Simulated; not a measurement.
TiPbO₃:
Space group Pm-3m (No. 221); a = 3.884 Å, b = 3.884 Å, c = 3.884 Å, α = 90.00°, β = 90.00°, γ = 90.00°

```tsv
atom	site	symmetry	x	y	z
Pb	1a	m-3m	0.0000	0.0000	0.0000
Ti	1b	m-3m	0.5000	0.5000	0.5000
O	3c	4/mm.m	0.0000	0.5000	0.5000
```

Relaxed with LDA.

Give the optical modes at the zone centre with their infrared and Raman activity from DFPT, plane-wave PAW LDA.

Transverse frequencies, without the LO–TO term; a row sums one degenerate level.

| ω (cm⁻¹) | degeneracy | IR ((D/Å)²/amu) | Raman (Å⁴/amu) | activity | symmetry |
|---|---|---|---|---|---|
| 144i | 3 | 220.56 | 0 | IR | T1u |
| 120 | 3 | 23.91 | 0 | IR | T1u |
| 227 | 3 | 0.00 | 0 | silent | T2u |
| 505 | 3 | 45.99 | 0 | IR | T1u |

How high does the top mode go among those that the LO–TO term moves?

688 cm⁻¹ for q along x.

This is a known high-temperature phase of the composition, computed here at zero pressure and temperature. The LDA relaxation kept the symmetry of its start. At this level the phase is dynamically unstable (imaginary phonons). The run is not spin-polarised. Scalar-relativistic: spin–orbit coupling is off unless named, which matters more the heavier the elements.

Potentials: the later of the program's two PAW sets.
